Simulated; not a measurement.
Tb:
```
Tb
1.0
    3.59252     0.00000     0.00000
   -1.79626     3.11121     0.00000
    0.00000     0.00000     5.77431
Tb
2
Cartesian
  0.00000   2.07414   4.33073
  1.79626   1.03707   1.44358
```
Starting moments (μB, in the order of the atoms Tb Tb): 6.0 6.0.

Relaxed with PBE.

Question: Which orbitals make up the states near the Fermi level in PBE (plane waves, PAW)?

Answer: Within 0.5 eV of the Fermi level: Tb 4f 75 %, Tb 5d 23 %. Projections are on Löwdin-orthogonalised atomic valence shells; empty p or d shells of many metals are not among them.

Question: Tabulate the density of states.

Answer: States/eV per cell of 2 atoms, in 0.25 eV bins, energy from the Fermi level.

```
E (eV)  total  Tb 4f  Tb 5d  Tb 6s
------  -----  -----  -----  -----
-5.05    0.00   0.00   0.00   0.00
-4.80    0.04   0.00   0.00   0.04
-4.55    0.08   0.00   0.00   0.07
-4.30   16.02  15.78   0.01   0.14
-4.05   24.33  24.06   0.02   0.16
-3.80    7.54   7.25   0.03   0.21
-3.55    8.96   8.64   0.05   0.23
-3.30    0.41   0.05   0.07   0.26
-3.05    0.44   0.00   0.11   0.30
-2.80    0.51   0.00   0.16   0.31
-2.55    0.63   0.00   0.24   0.34
-2.30    0.82   0.00   0.39   0.37
-2.05    1.28   0.00   0.79   0.41
-1.80    1.42   0.01   0.95   0.38
-1.55    1.80   0.01   1.32   0.36
-1.30    2.02   0.03   1.61   0.30
-1.05    2.14   0.05   1.79   0.22
-0.80    2.42   0.10   2.09   0.16
-0.55    2.40   0.24   2.00   0.10
-0.30    5.88   3.18   2.48   0.13
-0.05   13.35  10.35   2.75   0.14
0.20    11.81   9.40   2.21   0.11
0.45    10.67   8.65   1.86   0.09
0.70    22.91  20.59   2.11   0.10
0.95     5.96   2.65   3.01   0.15
1.20     3.02   0.14   2.60   0.16
1.45     3.01   0.08   2.55   0.20
1.70     3.32   0.10   2.77   0.22
1.95     3.76   0.11   3.32   0.18
2.20     3.95   0.08   3.48   0.20
2.45     2.83   0.04   2.42   0.18
2.70     2.26   0.03   2.09   0.07
2.95     2.37   0.03   2.24   0.05
3.20     1.84   0.02   1.74   0.03
3.45     1.52   0.01   1.44   0.03
3.70     1.44   0.01   1.36   0.04
3.95     1.55   0.01   1.46   0.05
4.20     1.64   0.01   1.51   0.07
4.45     1.75   0.01   1.58   0.11
```

Space group P6_3/mmc (hcp (Mg type)). Symmetry was held in the PBE relaxation. Magnetic state: ferromagnetic, the only order run, not a proven ground state. Textbook magnetic order: helical, then ferromagnetic on cooling. Caveat: open 4f shells can settle in a state that is not the lowest. The program gave a warning on the electronic state, which may not be the lowest. No Hubbard U is applied. Spin–orbit coupling is left out wherever it is not named.

Potentials: the later of the program's two PAW sets.
